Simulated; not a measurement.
# Field gradients at the nuclei in CsPb₂Br₅

The cell is a Materials Project structure (computed, not necessarily an observed phase).

```
Cs Pb Br
1.0
    -4.26861    4.26861    7.79295
     4.26861   -4.26861    7.79295
     4.26861    4.26861   -7.79295
Cs Pb Br
2 4 10
Direct
  0.75000 0.75000 0.00000
  0.25000 0.25000 0.00000
  0.66742 0.83258 0.50000
  0.33258 0.16742 0.50000
  0.83258 0.33258 0.16516
  0.16742 0.66742 0.83484
  0.50000 0.50000 0.00000
  0.00000 0.00000 0.00000
  0.71988 0.52739 0.50000
  0.28012 0.47261 0.50000
  0.02739 0.21988 0.50000
  0.97261 0.78012 0.50000
  0.52739 0.02739 0.80750
  0.47261 0.97261 0.19250
  0.21988 0.71988 0.19250
  0.78012 0.28012 0.80750
```

Atoms are numbered from 1 in the order listed; like atoms form one site, named after its first atom.

Computed with an electronic-structure code: DFT, r2SCAN, plane waves and PAW, scalar-relativistic, 500 eV cutoff, Γ-centred 5×5×5 k-points, Fermi–Dirac smearing 0.02 eV.

Conventions: |V_zz| ≥ |V_yy| ≥ |V_xx|, η = (V_xx − V_yy)/V_zz, C_Q = eQV_zz/h. Directions are in the Cartesian axes of the cell vectors above, for the atom listed; none is given where the gradient is under 0.02 or η is above 0.95.

Question: What field gradients does the calculation give at each kind of site?

Answer: 

| site | first atom | first shell | V_zz (10²¹ V/m²) | η | direction of V_zz (x, y, z) |
| --- | --- | --- | --- | --- | --- |
| Cs | 1 | 10 Br at 3.76–3.90 Å | -0.082 | 0.00 | 0.00 0.00 1.00 |
| Pb | 3 | 8 Br at 2.92–3.38 Å | 16.41 | 0.69 | 0.71 0.71 0.00 |
| Br7 | 7 | 4 Pb at 3.18 Å | -17.11 | 0.00 | 0.00 0.00 1.00 |
| Br9 | 9 | 1 Pb at 2.92 Å | 9.68 | 0.46 | 0.57 -0.57 0.60 |

An axis of threefold or higher order runs through Cs and Br7, so V_zz lies along it and η is zero. At Br9 V_zz points along its bond to Pb (within 6°).

Spin–orbit coupling is left out, which by the program's warning shifts gradients at and beside heavy atoms such as Pb by some per cent, and by up to a factor of two.

Hardware: 1 thread of Arm Neoverse V1 (aarch64; 8 cores open to the job, memory cap 2.5 GiB, no GPU), a shared host with a load of 0.6 a core. Wall time 3.4 min, CPU time 3.5 min, peak memory 2.2 GiB.
